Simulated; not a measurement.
According to the unnamed program at the PBE level (PAW), YSi₂Pd₂ in the tetragonal phase (I4/mmm; Y on 2a, Si on 4e, Pd on 4d) relaxes to a = 4.153 Å, c = 9.983 Å. Against the elements it lies at -0.95 eV/atom, with no fitted shifts.

Electronic character: metallic (no gap).

The first step of the workflow began from a Materials Project structure, measured or hypothetical; the Crystallography Open Database files this formula in space group No. 139, but the cells were not matched. Its standing as an ambient phase is unchecked. The cell was relaxed with PBE under the symmetry of its start; its stability against distortions is not shown here. No spin polarisation was allowed. The references are the lowest solids computed at this level, not always the standard phases. Spin–orbit coupling is left out wherever it is not named.

Potentials: the later of the program's two PAW sets.
